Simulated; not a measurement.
CsICl$_{2}$ (space group R-3m)

```
CELL_PARAMETERS angstrom
      6.01180     3.47092     8.01199
      0.00000     3.47092     8.01199
      3.00590    -1.73546     8.01199
ATOMIC_POSITIONS crystal
  Cs 0.00000 0.00000 0.00000
  Cs 0.50000 0.00000 0.00000
  I  0.75000 0.50000 0.50000
  I  0.25000 0.50000 0.50000
  Cl 0.64494 0.71013 0.71013
  Cl 0.14494 0.71013 0.71013
  Cl 0.85506 0.28987 0.28987
  Cl 0.35506 0.28987 0.28987
```

The atoms are displaced by Q × the pattern below (from a DFPT mode at T = (0.5, 0.5, 0.5), largest move 1; Q in Å), at fixed cell. (q is in reciprocal vectors of the primitive cell; the cell shown is doubled to hold the pattern.)

```csv
atom,x,y,z
Cs1,0.000,0.000,1.000
Cs2,0.000,0.000,-1.000
Cl5,0.000,0.000,-0.003
Cl6,0.000,0.000,0.003
Cl7,0.000,0.000,0.003
Cl8,0.000,0.000,-0.003
```

Atoms not listed stay in place.

These are LDA (plane waves to 420 eV, PAW, scalar-relativistic) values and carry that method's errors. k mesh 7×7×7 (Γ-centred), Fermi-Dirac smearing 0.05 eV. E stands for the smeared free energy. CsICl2 was relaxed with its symmetry unable to fall. Spin-orbit coupling is left out, though I is heavy. The zero of ΔE is the undisplaced structure.

| Q (Å) | ΔE (meV/cell) |
|---|---|
| -0.2800 | 107.7 |
| -0.2333 | 73.1 |
| -0.1867 | 45.9 |
| -0.1400 | 25.4 |
| -0.0933 | withheld |
| -0.0467 | 2.8 |
| 0.0000 | 0.0 |
| 0.0467 | 2.8 |
| 0.0933 | withheld |
| 0.1400 | 25.4 |
| 0.1867 | 45.9 |
| 0.2333 | 73.1 |
| 0.2800 | 107.7 |

Q: Fit an even polynomial form (powers 2, 4) to the given rows and predict ΔE at Q = 0.0933.

A: Least squares on the 11 given rows: ΔE = (1272)·Q² + (1305)·Q⁴, in meV/cell with Q in Å; root-mean-square residual 0.03 meV/cell. At 0.0933 the fit gives 11.2 meV/cell; the calculation gives 11.2 meV/cell, the same to the digits shown. The quadratic term alone would give 11.1 meV/cell.

(For displaced atoms, the force is minus the slope of the energy, and its curvature is a force constant, which sets phonon frequencies.)
